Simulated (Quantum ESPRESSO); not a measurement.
```
CaK2C2O6
1.0
    2.69554     1.55627     5.96890
   -2.69554     1.55627     5.96890
    0.00000    -3.11254     5.96890
K Ca C O
2 1 2 6
Cartesian
  0.00000   0.00000  14.16093
  0.00000   0.00000   3.74578
  0.00000   0.00000   0.00000
  0.00000   0.00000   7.38872
  0.00000   0.00000  10.51799
  1.11932  -0.64624  10.51058
 -1.11932   0.64624   7.39613
  0.00000   1.29248  10.51058
  0.00000  -1.29248   7.39613
 -1.11932  -0.64624  10.51058
  1.11932   0.64624   7.39613
```
The cell comes from the Materials Project (a computed structure). It is K2Ca(CO3)2 in R-3m; whether this form has been observed was not checked. Stability against distortions was not tested. Forces on the atoms reach 0.14 eV/Å at this level.

A lattice sum over point charges, one formal value an element (K +1, Ca +2, C +4, O -2), with no Sternheimer factor, costs far less than a self-consistent run. Taken along the main axis of each site's self-consistent tensor, it gives:

```
site            V along that axis, point charges (a.u.)
--------------  ---------------------------------------
K (atoms 1, 2)                                    0.005
C (atoms 4, 5)                                    0.406
```

### Question
How do the values of PBE PAW (JTH datasets; density from pw.x of a modified build of Quantum ESPRESSO, gradients reconstructed from it by a script) compare?

### Answer
| site | Vzz, PAW (a.u.) | PAW over point charges |
|---|---|---|
| K | 0.229 | 44 |
| C | 0.368 | 0.9 |
  Cores are frozen. Against all-electron runs on small test molecules, this scheme's |Vzz| missed by +10 % on K, +9 % on C, −2 to +6 % on O. Where η passes 0.9 the sign of Vzz means little.
